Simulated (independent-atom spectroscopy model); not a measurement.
## CuAu: microprobe k-ratios

Material: CuAu, density 15.048 g/cm³ (from a cell in the Crystallography Open Database). k-ratios are calculated against notional pure-element standards by Monte Carlo with 8000 tracks; absorption is included, secondary fluorescence is not, and H to Be give no line.

Beam 15 keV at normal incidence, take-off angle 40°.

```
 line  mass share (%)  k-ratio  k / mass fraction  escaping fraction  mean depth (nm)
Cu Kα            24.4    0.290               1.19               0.97               79
Au Mα            75.6    0.682               0.90               0.73              120
```

Run: 0.52 s of CPU time on 1 thread of Intel(R) Xeon(R) Processor @ 2.60GHz (shared host), peak memory 0.87 GiB. The time includes the standards where they had not yet been cached.
